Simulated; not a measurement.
BaTiO3:
```
BaTiO3
1.0
    3.94994     0.00000     0.00000
    0.00000     3.94994     0.00000
    0.00000     0.00000     4.13864
Ba Ti O
1 1 3
Direct
  0.50000   0.50000   0.58863
  0.00000   0.00000   0.10712
  0.00000   0.50000   0.06176
  0.50000   0.00000   0.06176
  0.00000   0.00000   0.54073
```

Relaxed with HSE06. Special points in fractions of this cell's reciprocal vectors: Γ (0.000, 0.000, 0.000); X (0.000, 0.500, 0.000); M (0.500, 0.500, 0.000); Z (0.000, 0.000, 0.500); R (0.000, 0.500, 0.500); A (0.500, 0.500, 0.500).

Task: List the band energies nearest the valence-band maximum at these points for HSE06 (plane waves, PAW).

Result: In eV from the valence-band maximum; about four levels below and three above (degenerate sets whole), none deeper than 8.9 eV; points with the same levels are listed once.

```json
[
 {"k": "Γ", "below": "-1.46 -0.87 -0.52 -0.52", "above": "3.37 3.99 3.99"},
 {"k": "X", "below": "-2.10 -1.79 -1.61 -1.38", "above": "4.08 5.26 5.35"},
 {"k": "M", "below": "-2.21 -1.17 -1.17 -0.04", "above": "5.41 5.41 5.83"},
 {"k": "Z", "below": "-2.21 -2.11 -0.75 -0.75", "above": "3.50 5.26 5.26"},
 {"k": "R", "below": "-2.02 -1.19 -1.11 -0.49", "above": "5.29 5.33 5.64"},
 {"k": "A", "below": "-2.70 -2.70 -0.46 -0.46 0.00", "above": "5.92 5.92 6.07"}
]
```

Space group P4mm. The HSE06 relaxation kept the symmetry of its start. No spin polarisation was allowed. The hybrid was solved on a coarse mesh, the path and, where they were found, the r²SCAN edge points; its band edges are the extreme levels among these. Spin–orbit coupling is left out wherever it is not named.

Potentials: the earlier of the program's two PAW sets. The files were generated under PBE; for other functionals the program regenerates the frozen cores, and for LDA and PBEsol the local potential too.
